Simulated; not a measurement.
**How far is this GaPt from the hull?**

The calculation used DFT PBE, scalar-relativistic, plane waves, PAW. Settings: cutoff 420 eV, Γ-centred meshes spaced at most about 0.3 Å⁻¹, and about 0.25 Å⁻¹ or finer for metals (2π included), Gaussian smearing. No spin polarisation.

The zero of energy is the elements' standard structures at the same level; no fitted shifts are applied.

These are static total energies at zero pressure. These runs have no spin–orbit coupling, which can matter for Pt.

The competitors are the elements and 8 reference phases of this chemical system (from databases or known types: Ga2Pt, Ga3Pt2, Ga3Pt5, Ga5Pt, Ga7Pt3, GaPt, GaPt2, GaPt3), relaxed at the same level; other known phases may be missing.

The candidate was reached from: HoP type (Fm-3m).

```cif
data_structure
_symmetry_space_group_name_H-M 'Fm-3m'
_symmetry_Int_Tables_number 225
_cell_length_a 5.1682
_cell_length_b 5.1682
_cell_length_c 5.1682
_cell_angle_alpha 90.000
_cell_angle_beta 90.000
_cell_angle_gamma 90.000
_cell_volume 138.05
loop_
_atom_site_label
_atom_site_type_symbol
_atom_site_symmetry_multiplicity
_atom_site_Wyckoff_symbol
_atom_site_fract_x
_atom_site_fract_y
_atom_site_fract_z
_atom_site_occupancy
Ga1 Ga 4 a 0.00000 0.00000 0.00000 1
Pt1 Pt 4 b 0.50000 0.00000 0.00000 1
```

Question: Where does it stand against these competitors?

Answer: Not the lowest form: another structure of the same formula lies lower. Its formation energy is -0.358 eV/atom. The lowest competing phase at this composition is this:

| phase | space group | source | share of atoms | ΔE_f (eV/atom) |
| --- | --- | --- | --- | --- |
| GaPt | P2_13 (No. 198) | Materials Project | 1.0000 | -0.622 |

The candidate lies 0.26 eV/atom above this phase. The candidate matches no cell in the subsets of the Crystallography Open Database and the Materials Project at hand. A phase this far over the hull is unlikely to be made. It has the rock salt type.
